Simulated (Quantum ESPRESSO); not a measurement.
SnF4, space group I4/mmm (No. 139):

```
CELL_PARAMETERS angstrom
     -2.03916     2.03916     3.88466
      2.03916    -2.03916     3.88466
      2.03916     2.03916    -3.88466
ATOMIC_POSITIONS crystal
  Sn 0.00000 0.00000 0.00000
  F  0.75561 0.75561 0.00000
  F  0.24439 0.24439 0.00000
  F  0.50000 0.00000 0.50000
  F  0.00000 0.50000 0.50000
```
The cell comes from the Materials Project (a computed structure). It is SnF4 in I4/mmm; whether this form has been observed was not checked. Stability against distortions was not tested.

| site | Wyckoff letter | site symmetry |
|---|---|---|
| Sn | a | 4/mmm |
| F1 | e | 4mm |
| F2 | c | mmm |

Cores are frozen. Against all-electron runs on small test molecules, this scheme's |Vzz| missed by −6 to +4 % (−29 % in KF) on F. Sn had no test against all-electron runs. Spin–orbit coupling is left out, a limit on Sn.

Where does symmetry force the field gradient to vanish or to be axial, and what does a PBE PAW density (pw.x of a modified build of Quantum ESPRESSO, JTH datasets) with the all-electron reconstruction of Petrilli and co-workers give?


```json
[
 {"site": "Sn", "by symmetry": "axial, η = 0 (an axis of order 3 or more)", "Vzz (a.u.)": "-2.347", "η_Q": "0.00"},
 {"site": "F1", "by symmetry": "axial, η = 0 (an axis of order 3 or more)", "Vzz (a.u.)": "1.849", "η_Q": "0.00"},
 {"site": "F2", "by symmetry": "η is free", "Vzz (a.u.)": "1.894", "η_Q": "0.09"}
]
```
